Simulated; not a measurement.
# LiBH$_{4}$ (Pnma) at 2 levels of theory

One geometry, relaxed with PBE; plane waves with PAW potentials, scalar-relativistic. No spin polarisation. Gaps are the least over mesh and band path; pressure is positive in compression.

Space group Pnma (No. 62). a = 7.462 Å, b = 4.391 Å, c = 6.521 Å, α = 90.00°, β = 90.00°, γ = 90.00°
```json
{"atom": "Li", "site": "4c", "symmetry": ".m.", "x": "0.6545", "y": "0.2500", "z": "0.1116"}
{"atom": "B", "site": "4c", "symmetry": ".m.", "x": "0.3195", "y": "0.2500", "z": "0.0848"}
{"atom": "H", "site": "4c", "symmetry": ".m.", "x": "0.4121", "y": "0.2500", "z": "0.2405"}
{"atom": "H", "site": "8d", "symmetry": "1", "x": "0.7221", "y": "0.4745", "z": "0.4125"}
{"atom": "H", "site": "4c", "symmetry": ".m.", "x": "0.5873", "y": "0.7500", "z": "0.0697"}
```

| level | cutoff (eV) | k mesh | gap (eV) | pressure (GPa) |
| --- | --- | --- | --- | --- |
| PBE | 420 | 4×6×4 | 6.98 | 0.0 |

Task: What comes out on the same cell with r2SCAN?

Result:
| level | cutoff (eV) | k mesh | gap (eV) | pressure (GPa) |
| --- | --- | --- | --- | --- |
| r2SCAN | 500 | 4×6×4 | 7.44 | -1.0 |

It was reached by relaxing an invented guess, and it needn't be the stable form of this composition.

Wall-clock times with 24 atoms in the input, where recorded: PBE single point, 2.1 min; PBE cell relaxation, 2.7 min; r2SCAN single point, 3.5 min. They ran on one thread of Intel Xeon Platinum 8175M (Skylake/Cascade Lake). Each time covers all that its run computed. The hosts were shared with other jobs. The program was a development build.
